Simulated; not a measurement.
InI (space group Cmcm)

```
InI
1.0
    2.43565    -6.52063     0.00000
    2.43565     6.52063     0.00000
    0.00000     0.00000     4.93259
In I
2 2
Cartesian
  2.43565   1.38022   3.69944
  2.43565  -1.38022   1.23315
  2.43565   4.64657   3.69944
  2.43565  -4.64657   1.23315
```

In this cell atom 3 (I, nearest neighbour In at 3.266 Å; its periodic images, 4.9 Å or more away, move with it) is moved by s along Cartesian z, unit vector (0.000, 0.000, 1.000); all other atoms and the cell stay fixed.

Calculation: PBE (plane waves to 420 eV, PAW, scalar-relativistic). k mesh 6×6×6 (Γ-centred), Fermi-Dirac smearing 0.05 eV. Energies are smeared free energies. InI was relaxed with its symmetry unable to fall. Spin-orbit coupling is left out, though I is heavy. The zero of ΔE is the undisplaced structure.

| s (Å) | ΔE (meV/cell) |
|---|---|
| -0.980 | 551 |
| -0.784 | 315 |
| -0.588 | 157 |
| -0.392 | 62 |
| -0.196 | 14 |
| 0.000 | 0 |
| 0.196 | 14 |
| 0.392 | 62 |
| 0.588 | 157 |
| 0.784 | 315 |
| 0.980 | 551 |

What force constant k = d²E/ds² at s = 0 does the table give?

0.7 eV/Å². It is the second difference of the nearest points, corrected with the next pair.

With k = 0.72 eV/Å² from the forces, is the well harmonic out to s = 0.980 Å?

½ks² = 348 meV/cell against the computed 551 meV/cell, so the well is stiffer than harmonic there.

(A displaced cell: forces are minus the slopes of the energy, force constants its curvatures, and phonons follow from these.)
